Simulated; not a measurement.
Clean, relaxed (100) surface of Sc2Al, space group P6_3/mmc (No. 194) (top face towards +c; atoms held fixed, by place in the list: 1, 2, 3, 4, 5, 6):

```
CELL_PARAMETERS angstrom
4.89866 0.00000 0.00000
0.00000 6.15976 0.00000
0.00000 0.00000 24.07060
ATOMIC_POSITIONS crystal
Sc 0.00000 0.75000 0.35313
Al 0.00000 0.25000 0.35313
Sc 0.50000 0.00000 0.41188
Sc 0.50000 0.50000 0.41188
Sc 0.00000 0.25000 0.47063
Al 0.00000 0.75000 0.47063
Sc 0.50000 0.75000 0.52842
Al 0.50000 0.25000 0.53034
Sc 0.00000 0.99613 0.58830
Sc 0.00000 0.50387 0.58830
Sc 0.50000 0.25000 0.64843
Al 0.50000 0.75000 0.64164
```

All numbers below come from an electronic-structure code, DFT PBE, scalar-relativistic, plane waves, PAW. Cutoff 420 eV; k points 6×5×1 on the computed 12-atom cell (Γ-centred); Gaussian smearing, width 0.10 eV; no spin polarisation. The cell repeats along c with a dipole correction in the vacuum.

The adsorption energy is E(slab + adsorbate) − E(slab) − E(free adsorbate, spin-polarised where open-shell). With the adsorbate the cell is lengthened along c to keep the vacuum.

Question: S (atom) is put on the top face (one adsorbate per 30.2 Å²) at each of these sites and relaxed. Order them from strongest to weakest binding.
A. bridge (Sc-Al) at (0.50, 0.00)
B. top (Al) at (0.50, 0.75)
C. top (Sc) at (0.50, 0.25)

Answer: A (-5.47 eV), B (-4.38 eV), C (-3.70 eV).

Each end is the local minimum or symmetric point that its start leads to. The slab is only 7.1 Å thick, so the energies aren't converged with thickness.

The adsorbed runs have no spin polarisation, so weakly bound open-shell ends lie too high.

Cost: 4 runs of about 36 core-minutes in all, on Intel Xeon Processor @ 2.70GHz (shared hosts).